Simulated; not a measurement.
An input:

Input:
```yaml
crystal:
  lattice:
    - [2.9179897483, 0.0, 0.0]
    - [-1.4589948742, 2.52705325, 0.0]
    - [0.0, 0.0, 2.84796]
  atoms:
    - { symbol: Ir, position: [0.0, 0.0, 0.0] }
    - { symbol: C, position: [0.3333333333, 0.6666666667, 0.5] }
kpoints:
  mp_grid: { grid: [9, 9, 8] }
basis: { xc_grid: 2 }
hamiltonian:
  xc: pbe
  pseudopotentials: { paw: { folder: ./paw }, kind: paw }
scf:
  occupations: { method: gaussian, width: 0.05 }
relax:
  f_tol: 0.02
  max_steps: 150
  cell: {}
output: { eigenvalues: true }
```

Task: How many symmetry operations and irreducible k-points will the run report?

Result: 12 operations, 60 of 648 k-points.

Task: With a cutoff of 420 eV, how many plane waves at Γ?

Result: 405.

It took about 40 core-seconds (a rough figure) on shared server cores.

Space group P-6m2. The start of the workflow was typed in or built on a structure type; neither database checked (COD, Materials Project) lists it. Whether it is the stable phase at ambient conditions was not checked. The cell was relaxed with PBE under the symmetry of its start; its stability against distortions is not shown here. No spin polarisation was allowed. Its formation energy is positive at this level, so the cell may be metastable or incomplete. Scalar-relativistic: spin–orbit coupling is off unless named, which matters more the heavier the elements.

Potentials: the earlier of the program's two PAW sets.

The program is a plane-wave DFT code.
